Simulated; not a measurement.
## Formation energy of AcCu₂ (AlB2-type structure)

Computed with an electronic-structure code (plane waves, PAW, 600 eV cutoff): PBEsol, scalar-relativistic, no spin polarisation, 8×8×8 k-mesh, Gaussian smearing of 0.05 eV. The datasets are the program's generated set soft_2.

The start was a prototype's sites filled with these elements, not a measured cell.

Symmetry: P6/mmm, No. 191, hexagonal system. The conventional cell has a = 4.313 Å, b = 4.313 Å, c = 4.007 Å, α = 90.00°, β = 90.00°, γ = 120.00°. Ac (site symmetry 6/mmm) has 12 Cu at 3.20 Å as nearest neighbours. Around Cu (site symmetry -6m2) lie 3 Cu at 2.49 Å. (Neighbours are counted to 15 % beyond the shortest distance.)

The elements were computed in their standard states with the same datasets, cutoff and functional (metals past bismuth relaxed, though not below 94.5 % of their measured volumes, the rest of the way estimated from pressure and bulk modulus). Absolute energies hang on the potentials; compare differences alone.

Energy of the relaxed cell (3 atoms, smearing extrapolated to zero): -29036.388 eV. Elements, in eV/atom: Ac -15858.377, Cu -6588.777.

Task: What is the formation energy?

Result: [-29036.388 − (1 × -15858.377 + 2 × -6588.777)] / 3 = -0.15 eV/atom, or -15 kJ per mole of atoms.

The value is for 0 K, without zero-point energy. A negative value shows stability against the elements alone, not against other compounds or structures.

With 59 valence electrons in the calculation's cell and no magnetic order, the bands, two electrons each, can't all be full or empty: band theory demands a metal. (Only strong correlation, outside this picture, could make a Mott insulator of it.)

For elements this heavy, spin–orbit coupling would shift levels and gaps; it isn't included here.

Wall times with 3 atoms in the input, where recorded: PBEsol fixed-volume relaxation (4 runs), 21 to 32 s each; PBEsol single point, 30 s. They ran on 4 threads (processor not recorded). Each time covers all that its run computed. The program was a development build.
